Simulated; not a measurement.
A geometry of FeNi away from equilibrium: the start of the relaxation of a generated trial cell of FeNi in the AFLOW prototype AB_hP8_186_ab_ab (B5, as in SiC). The numbers are results of PBEsol (plane waves to 420 eV, PAW, scalar-relativistic), not measurements. Γ-centred k-mesh 12×12×3 on the run's cell (coarser than for final values), Fermi–Dirac smearing 0.05 eV.

```xyz
8
Lattice="3.1658 0.0000 0.0000 -1.5829 2.7417 0.0000 0.0000 0.0000 10.3640" Properties=species:S:1:pos:R:3 pbc="T T T"
Fe     0.0000     0.0000     0.0000
Fe     0.0000     0.0000     5.1820
Fe     1.5829     0.9139     7.7749
Fe     0.0000     1.8278     2.5929
Ni     0.0000     0.0000     8.4172
Ni     0.0000     0.0000     3.2352
Ni     1.5829     0.9139     5.8379
Ni     0.0000     1.8278     0.6559
```
Spin-polarised start, with parallel moments on Fe, Ni.

### Question
Which atoms carry the largest force, and which way does it point?

### Answer
0.27 eV/Å, on Ni7, Ni8 (atoms numbered as listed); on Ni7 its components are (0.00, 0.00, -0.27).

### Question
What is the pressure?

### Answer
+68.0 GPa, compression positive.

### Question
How much energy per atom can still be gained by relaxing?

### Answer
1.88 eV/atom; the path ends in P6₃mc (No. 186).

Spin state reached: antiferromagnetic (net 0.00 μB/atom), from parallel starting moments; other spin orders were not run from this start.

The run could not lose the symmetry of its start: the end is stationary, and may be a saddle point rather than a minimum.

The end of the path is a generated cell of FeNi: the first start was made by placing the elements on the sites of a structure type, and the end was not matched to a known phase here, so it may be hypothetical.
